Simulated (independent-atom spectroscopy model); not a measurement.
## X-ray reflectivity of TiSi₂ / Si

Model calculation of the specular X-ray reflectivity by Parratt recursion with Névot-Croce roughness and Henke factors; no beam divergence or background; θ is the grazing angle of incidence, not 2θ. Photon energy 8047.8 eV; layers from the top.

```
layer  density (g/cm³)  thickness (nm)  roughness of its top (nm)
TiSi₂             3.63            30.2                       0.97
   Si             2.33       substrate                       0.65
```

```
θ (°)  log₁₀ R
 0.08    -0.01
 0.11    -0.02
 0.14    -0.03
 0.17    -0.04
  0.2    -0.05
 0.23    -0.07
 0.26    -0.14
 0.29    -0.55
 0.32    -1.20
 0.35    -1.10
 0.38    -1.62
 0.41    -2.05
 0.44    -1.78
 0.47    -1.91
  0.5    -2.45
 0.53    -2.68
 0.56    -2.39
 0.59    -2.44
 0.62    -2.87
 0.65    -3.35
 0.68    -3.00
 0.71    -2.89
 0.74    -3.14
 0.77    -3.76
  0.8    -3.72
 0.83    -3.38
 0.86    -3.42
 0.89    -3.84
 0.92    -4.52
 0.95    -4.03
 0.98    -3.81
 1.01    -3.97
 1.04    -4.57
 1.07    -4.99
  1.1    -4.37
 1.13    -4.26
 1.16    -4.53
 1.19    -5.41
 1.22    -5.27
 1.25    -4.73
```

The reflectivity stays below one half from 0.29° on. Away from its ends the grid shows 8 minima deeper than 0.02 in log₁₀ R, and log₁₀ R is -4.7 at 1.25°.
